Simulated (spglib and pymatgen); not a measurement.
Space group P6₃/mmc (No. 194); a = b = 3.377 Å, c = 4.096 Å, α = β = 90.00°, γ = 120.00°

| atom | site | symmetry | x | y | z |
|---|---|---|---|---|---|
| B | 2a | -3m. | 0.0000 | 0.0000 | 0.0000 |
| Rh | 2c | -6m2 | 0.3333 | 0.6667 | 0.2500 |

Q: How many optical modes are there at Γ, of which symmetry, and which show in IR and Raman spectra?

A: Point group 6/mmm, 4 atoms in the primitive cell, 12 modes. Γ = B1g + E2g + 2A2u + B2u + 2E1u + E2u. Acoustic: A2u + E1u. IR active: A2u + E1u. Raman active: E2g. Silent: B1g + B2u + E2u. (Labels as in phonopy's character tables, standard setting.)

Coordinates from mp-567164 of the Materials Project (computed, not measured). Worked out with spglib and pymatgen to 0.01 Å.
